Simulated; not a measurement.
TiTe2:
```
TiTe2
1.0
    1.88098     1.08599     6.91420
   -1.88098     1.08599     6.91420
    0.00000    -2.17197     6.91420
Ti Te
1 2
Direct
  0.00024   0.00024   0.00024
  0.75110   0.75110   0.75110
  0.58196   0.58196   0.58196
```

Relaxed with r²SCAN+D4. Special points in fractions of this cell's reciprocal vectors: Γ (0.000, 0.000, 0.000); T (0.500, 0.500, 0.500); H2 (0.817, 0.183, 0.500); H0 (0.500, -0.183, 0.183); L (0.500, 0.000, 0.000); S0 (0.342, -0.342, 0.000); S2 (0.658, 0.000, 0.342); F (0.500, 0.000, 0.500).

Q: List the band energies nearest the Fermi level at these points for the unnamed program at the r²SCAN+D4 level (PAW).

A: In eV from the Fermi level; about four levels below and three above (degenerate sets whole), none deeper than 8.9 eV; points with the same levels are listed once.

```json
[
 {"k": "Γ", "below": "-1.25 -1.25 -0.56 -0.56", "above": "0.24 0.67 2.39 2.39"},
 {"k": "T", "below": "-1.29 -1.29 -0.51 -0.51", "above": "1.22 2.56 2.56"},
 {"k": "H2", "below": "-3.71 -3.11 -2.67 -1.17", "above": "0.60 1.45 1.98"},
 {"k": "L", "below": "-3.31 -1.91 -0.85 -0.83", "above": "0.01 1.46 1.82"},
 {"k": "S0", "below": "-3.76 -3.09 -2.69 -1.17", "above": "0.61 1.44 1.99"},
 {"k": "F", "below": "-2.84 -1.76 -1.45 -1.10", "above": "0.05 1.42 1.84"}
]
```

Space group R3m. A made-up cell: these elements were put on the sites of a structure type; neither database checked (COD, Materials Project) lists it. COD files the formula under space group No. 164, so this cell is another polymorph or a model. Whether it is the stable phase at ambient conditions was not checked. The r²SCAN+D4 relaxation kept the symmetry of its start; its stability against distortions is not shown here. The run is not spin-polarised. Scalar-relativistic: spin–orbit coupling is off unless named, which matters more the heavier the elements.

Potentials: the earlier of the program's two PAW sets. The files were generated under PBE; for other functionals the program regenerates the frozen cores, and for LDA and PBEsol the local potential too.
